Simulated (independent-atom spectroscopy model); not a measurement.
**Photoelectron survey of Au**

Material: Au, density 19.32 g/cm³ (nominal value). Simulated survey. Each area is atoms × Dirac-Hartree-Slater cross section × dipole angular factor (unpolarised light) × TPP-2M mean free path, with flat transmission and tabulated elemental binding energies, so there are no chemical shifts. The TPP-2M gap parameter is set to 0, which shortens the paths if the solid is an insulator. Listed are full shells bound by more than 14 eV, with kinetic energy above 150 eV and area above 1 % of the strongest (a doublet is listed only if both partners pass the cuts on binding and kinetic energy, and then whole if its stronger partner passes 1 %); Auger lines and the 2s levels of N, O and F are left out, and shallow levels are bands in real solids.

Conditions: photon energy 1486.7 eV, 60° between source and analyser.

```
binding energy (eV)  assignment  relative intensity
               57.2    Au 5p3/2                11.1
               74.2    Au 5p1/2                 4.7
               83.9    Au 4f7/2                92.2
               87.6    Au 4f5/2                72.4
              107.2       Au 5s                 4.8
              335.1    Au 4d5/2               100.0
              353.2    Au 4d3/2                67.3
              546.3    Au 4p3/2                44.3
              642.7    Au 4p1/2                14.8
              762.1       Au 4s                12.5
```
